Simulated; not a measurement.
FeS2 in space group Pnnm (No. 58; Fe on 2a, S on 4g) under volume change, PBE in a plane-wave PAW code, shape and atoms relaxed at each volume.

```tsv
V (Å³/atom)	E − E(relaxed) (meV/atom)	P (GPa)
12.344	61.5	17.65
12.751	25.7	10.73
13.158	6.1	4.91
13.565	0.0	0.00
13.972	5.4	-4.14
14.379	20.4	-7.60
14.786	43.6	-10.52
```

### Question
What does a third-order Birch–Murnaghan fit give for V₀, B₀ and B′?

### Answer
V₀ = 13.57 Å³/atom, B₀ = 150 GPa, B′ = 4.7.

Symmetry was held in the PBE relaxation; phonons on a q-mesh show no instability. The workflow began spin-polarised and lost its moments.

Potentials: the later of the program's two PAW sets.
